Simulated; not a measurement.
WN$_{4}$Si$_{2}$:
```
CELL_PARAMETERS angstrom
      2.89071     0.00000     0.00000
     -1.44535     2.50343     0.00000
      0.00000     0.00000    40.00000
ATOMIC_POSITIONS crystal
  N  0.33333 0.66667 0.41310
  Si 0.66667 0.33333 0.42543
  N  0.66667 0.33333 0.46875
  W  0.00000 0.00000 0.50000
  N  0.66667 0.33333 0.53125
  Si 0.66667 0.33333 0.57457
  N  0.33333 0.66667 0.58690
```
Free-standing layer in the xy plane with vacuum along z and no interaction between images.

Relaxed with r²SCAN+D4. 

Question: HSE06 on this cell (PAW) gives a gap of 2.71 eV. What does r²SCAN+D4 give?

Answer: 2.24 eV.

Cost on shared cores: the r²SCAN+D4 run (SCF on a 18×18×1 mesh, then bands and DOS) around 7 core-minutes (rough), the HSE06 run (SCF on 9×9×1, then a few points) very roughly 11 core-minutes; the tasks are unlike.

Space group P-6m2 (MA2Z4 (prismatic core, outer Z over the empty site)-type). The layer was typed in or built on a layer type; whether it exists free-standing was not checked. The cell was relaxed with r²SCAN+D4 under the symmetry of its start; its stability against distortions is not shown here. No spin polarisation was allowed. Spin–orbit coupling is left out wherever it is not named.

Potentials: the later of the program's two PAW sets.

The program is a plane-wave DFT code.
